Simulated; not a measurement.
ZnO (zinc blende, space group No. 216) at seven volumes, the unnamed program at the PBE level (PAW), scaled uniformly. One row is withheld.

```csv
V (Å³/atom),P (GPa),gap on the k-mesh (eV)
11.203,15.00,0.77
11.573,9.16,0.72
11.942,4.21,0.68
12.311,0.01,0.64
12.681,-3.56,0.60
13.050,-6.60,0.56
13.419,?,?
```

Problem. Fit the shown pressures and predict the withheld one.

Solution. P = (3/2)B₀(x^(7/2) − x^(5/2))[1 + (3/4)(B′ − 4)(x − 1)] with x = (V₀/V)^(2/3). Least squares on the six rows gives V₀ = 12.312 Å³/atom, B₀ = 129 GPa, B′ = 4.41. At V = 13.419, x = 0.9442 and P = -9.19 GPa. The run itself gave -9.18 GPa.

Problem. Do the same for the gap.

Solution. A parabola in y = ln(V/V₀) gives E_g = 0.64 + (-1.3)y + (0)y² eV; these coefficients are rounded, and at y = 0.0861 the unrounded fit gives 0.52 eV. The run gave 0.52 eV.

Space group F-43m (zinc blende). The first step of the workflow began from a Materials Project structure, measured or hypothetical; the Crystallography Open Database files this formula in space group No. 216, but the cells were not matched. It is not the phase usual at ambient conditions (space group No. 186). Symmetry was held in the PBE relaxation; its stability against distortions is not shown here.

Potentials: the later of the program's two PAW sets.
